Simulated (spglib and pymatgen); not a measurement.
Simulated powder pattern, Co Kα, λ = 1.79026 Å (kinematic, ideal powder, no thermal factors, no anomalous dispersion; the 14 strongest lines at most, above 1 %, up to 2θ = 90°):

| 2θ (°) | I/Imax (%) |
|---|---|
| 15.38 | 100 |
| 37.78 | 20 |
| 38.61 | 9.9 |
| 41.02 | 13 |
| 44.79 | 51 |
| 47.34 | 3.2 |
| 55.49 | 34 |
| 64.72 | 4.9 |
| 68.22 | 14 |
| 69.42 | 3.9 |
| 70.42 | 10 |
| 77.45 | 4.5 |
| 85.37 | 8.1 |
| 87.21 | 3.6 |

### Question
Which structure gives this pattern?
(A) BeS, F-43m (No. 216), a = b = c = 4.8703 Å, α = β = γ = 90.00°
(B) HgS, F-43m (No. 216), a = b = c = 5.9393 Å, α = β = γ = 90.00°
(C) SnS2, P-3m1 (No. 164), a = b = 3.6743 Å, c = 6.2288 Å, α = β = 90.00°, γ = 120.00°
(D) MoS2, P6₃/mmc (No. 194), a = b = 3.1922 Å, c = 13.3783 Å, α = β = 90.00°, γ = 120.00°

### Answer
D, MoS2, P6₃/mmc (No. 194), a = b = 3.1922 Å, c = 13.3783 Å, α = β = 90.00°, γ = 120.00°

Other candidates: SnS2, DFT-relaxed, Materials Project mp-1170; BeS, DFT-relaxed, Materials Project mp-422; HgS, DFT-relaxed, Materials Project mp-1123.

Structure: Materials Project mp-2815, relaxed with DFT. By spglib and pymatgen, symprec 0.01 Å.
